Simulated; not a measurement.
A starting guess for Hf2GeB2:

```yaml
crystal:
  lattice:
    - [3.06053, 0.00000, 0.00000]
    - [-1.53026, 2.65049, 0.00000]
    - [0.00000, 0.00000, 7.88750]
  atoms:
    - { symbol: Hf, position: [0.33333, 0.66667, 0.69940] }
    - { symbol: Hf, position: [0.33333, 0.66667, 0.30060] }
    - { symbol: Ge, position: [0.00000, 0.00000, 0.00000] }
    - { symbol: B, position: [0.00000, 0.00000, 0.50000] }
    - { symbol: B, position: [0.66667, 0.33333, 0.50000] }
```

What pressure and largest force component does PBE in a plane-wave PAW code find here?

18.7 GPa and 3.12 eV/Å.

Cell and atoms are relaxed under the start's symmetry. What changes?

The volume grows by 6.4 % and the energy changes by -130 meV/atom; space group P-6m2. Structure at the end of this first relaxation, on a coarse k-mesh:
```yaml
crystal:
  lattice:
    - [3.17449, 0.00000, 0.00000]
    - [-1.58724, 2.74919, 0.00000]
    - [0.00000, 0.00000, 7.79747]
  atoms:
    - { symbol: Hf, position: [0.33333, 0.66667, 0.71606] }
    - { symbol: Hf, position: [0.33333, 0.66667, 0.28394] }
    - { symbol: Ge, position: [0.00000, 0.00000, 0.00000] }
    - { symbol: B, position: [0.00000, 0.00000, 0.50000] }
    - { symbol: B, position: [0.66667, 0.33333, 0.50000] }
```

The start of the workflow was typed in or built on a structure type; neither database checked (COD, Materials Project) lists it. Whether it is the stable phase at ambient conditions was not checked. Symmetry was held in the PBE relaxation; its stability against distortions is not shown here. No spin polarisation was allowed. Spin–orbit coupling is left out wherever it is not named.

Potentials: the earlier of the program's two PAW sets.
